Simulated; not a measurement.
**Relaxation: La₃In**

The command:

```bash
dft run input.yaml --threads 2 --pin off --max-ram 3584MiB --backend cpu --events-out ev --progress --plain --runs-dir out
```

The input file (plane waves):

```yaml
crystal:
  lattice:
    - [5.01905497, 0.04908123, 0.00016337]
    - [0.04908123, 5.01119719, -0.022881]
    - [0.00016337, -0.022881, 4.96147145]
  atoms:
    - { symbol: La, position: [0.963531, 0.489332, 0.53497] }
    - { symbol: La, position: [0.481238, 0.98159, 0.490577] }
    - { symbol: La, position: [0.483001, 0.462442, 0.971124] }
    - { symbol: In, position: [0.015746, 0.984528, 0.042565] }
kpoints:
  mp_grid: { grid: [4, 4, 4], shift: [0.5, 0.0, 0.0] }
magnetization:
  spin_polarized: false
scf:
  occupations: { method: fermi_dirac }
  lower_state_search: "off"
hamiltonian:
  pseudopotentials: { kind: paw }
  xc: r2scan
basis:
  ecutwfc: 500
  fft_grid_basis: typed
relax:
  max_steps: 60
  f_tol: 0.03
output:
  forces: true
  stress: true
  eigenvalues: true
  bader: true
  populations: true
  elf: true
  write_potential: true
  volumetric_format: npy
  dos:
    e_range: [-12, 8]
    de: 0.05
    projected: { site_lists: { In: [In], La: [La] } }
checkpoint:
  read: saved_state
```

Origin of the cell: a known structure type with other elements, at an estimated volume, so it need not be a known compound.

The smearing width isn't typed, so it takes its default of 0.1 eV.

The saved state is a converged single point of the same cell.

Steps:

```
step  ΔF (meV/atom)  max force component (eV/Å)  SCF iterations  step was
   1            0.0                       0.591               5  accepted
   2          -42.2                       0.167               6  accepted
   3          -45.7                       0.009               7  accepted
   4          -45.7                       0.009               3  accepted
```

Before:

Space group P1 (No. 1); the run's cell has a = 5.019 Å, b = 5.011 Å, c = 4.962 Å, α = 90.53°, β = 90.00°, γ = 88.88°. Shortest distances: In–La 3.22 Å, La–La 3.25 Å.

The relaxed structure.

Space group P1 (No. 1); the run's cell has a = 5.019 Å, b = 5.011 Å, c = 4.962 Å, α = 90.53°, β = 90.00°, γ = 88.88°. Shortest distances: In–La 3.50 Å, La–La 3.51 Å.

```xyz
4
Lattice="5.0191 0.0491 0.0002 0.0491 5.0112 -0.0229 0.0002 -0.0229 4.9615" Properties=species:S:1:pos:R:3 pbc="T T T"
La    4.9712    2.4448    2.5263
La    2.4877    4.9204    2.5010
La    2.4604    2.3989    4.9990
In   -0.0211    4.9068    0.0249
```

```yaml
Free_energy_lowered_by: 45.7 meV/atom
Final_pressure: 2.20 GPa
Relaxation_steps_listed: 4
```

Caveats: no spin-orbit coupling, though heavy elements are present; the SCF threshold is looser than advised for a stress; the k mesh is coarse if the cell is a metal.

It ran for 61 s of wall time on 2 CPU thread(s) of a shared host, from a saved density.
